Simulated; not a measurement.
A starting guess for Al:

```
CELL_PARAMETERS angstrom
      0.00000     3.67171     3.67171
      3.67171     0.00000     3.67171
      3.67171     3.67171     0.00000
ATOMIC_POSITIONS crystal
  Al 0.75000 0.75000 0.75000
  Al 0.50000 0.50000 0.50000
  Al 0.12500 0.62500 0.12500
  Al 0.12500 0.12500 0.12500
  Al 0.62500 0.12500 0.12500
  Al 0.12500 0.12500 0.62500
```

Task: What pressure does the unnamed program at the r²SCAN level (PAW) find here?

Result: 1.1 GPa.

Task: Cell and atoms are relaxed under the start's symmetry. What changes?

Result: The volume grows by 1.3 % and the energy changes by -1 meV/atom; space group Fd-3m. Structure at the end of this first relaxation, on a coarse k-mesh:
```
CELL_PARAMETERS angstrom
      0.00000     3.68807     3.68807
      3.68807     0.00000     3.68807
      3.68807     3.68807     0.00000
ATOMIC_POSITIONS crystal
  Al 0.75000 0.75000 0.75000
  Al 0.50000 0.50000 0.50000
  Al 0.12500 0.62500 0.12500
  Al 0.12500 0.12500 0.12500
  Al 0.62500 0.12500 0.12500
  Al 0.12500 0.12500 0.62500
```

The start of the workflow was typed in or built on a structure type; neither database checked (COD, Materials Project) lists it. It is not the phase usual at ambient conditions (space group No. 225). Symmetry was held in the r²SCAN relaxation; its stability against distortions is not shown here.

Potentials: the earlier of the program's two PAW sets. The files were generated under PBE; for other functionals the program regenerates the frozen cores, and for LDA and PBEsol the local potential too.
